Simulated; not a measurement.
InP (NiAs type, P6_3/mmc), the unnamed program at the r²SCAN level (PAW), all energies at zero smearing, with the estimated change up to a 700 eV cutoff added, with one set of potentials and settings (totals compare only within such a set). Cell of 4 atoms (2 In, 2 P): -12742.247 eV.

| element | reference phase | E (eV/atom) |
|---|---|---|
| In | I4/mmm, 1 atoms in the cell | -5611.8812 |
| P | Cmce, 4 atoms in the cell | -759.1670 |

Formation energy per atom, worked out: (-12742.247 − 2×(-5611.8812) − 2×(-759.1670))/4 = -0.038 eV/atom (-4 kJ per mol of atoms), at 0 K, without zero-point energy or fitted corrections.

The start of the workflow was typed in or built on a structure type; neither database checked (COD, Materials Project) lists it. It is not the phase usual at ambient conditions (space group No. 216). The r²SCAN relaxation kept the symmetry of its start; its stability against distortions is not shown here. The references are the lowest solids computed at this level, not always the standard phases.

Potentials: the earlier of the program's two PAW sets. The files were generated under PBE; for other functionals the program regenerates the frozen cores, and for LDA and PBEsol the local potential too.
